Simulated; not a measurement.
Is this Cd2Se5 stable against decomposition?

Theory: DFT PBE, scalar-relativistic, plane waves, PAW. All cells share a 420 eV cutoff and Γ-centred k meshes spaced about 0.3 Å⁻¹ or finer (0.25 for metals, 2π included). No spin polarisation.

Energies over the elements count from the elements' standard structures at the same level, with no fitted energy shifts.

All energies are static (0 K, no zero-point motion). The reference form of Se is held partly by dispersion forces, which this level lacks.

The competitors are the elements and 2 reference phases of this chemical system (from databases or known types: CdSe, CdSe2), relaxed at the same level; other known phases may be missing.

The candidate was reached from: a relaxed cell, shaken at random and relaxed again.

```
Cd Se
1.0
     3.83656   -2.42307    0.00000
     3.83656    2.42307    0.00000
    -0.58969    0.00000   11.23574
Cd Se
2 5
Direct
  0.22410 0.45821 0.12648
  0.54179 0.77590 0.87352
  0.57779 0.79801 0.12999
  0.20199 0.42221 0.87001
  0.41815 0.25699 0.36816
  0.74301 0.58184 0.63184
  0.29419 0.70581 0.50000
```

Q: Is it stable, and against what?

A: Not stable. Its formation energy is -0.173 eV/atom. The lowest competing mixture at this composition is this:

```
phase      space group             source  share of atoms  ΔE_f (eV/atom)
   Se                -            element          0.4286           0.000
 CdSe  F-43m (No. 216)  Materials Project          0.5714          -0.633
```

The mixture lies at -0.362 eV/atom, and the candidate lies 189 meV/atom above it. The candidate matches no cell in the subsets of the Crystallography Open Database and the Materials Project at hand. It is metastable at best. Phonons aren't part of this comparison. It holds Se–Se units of three or more atoms (shortest 2.34 Å).
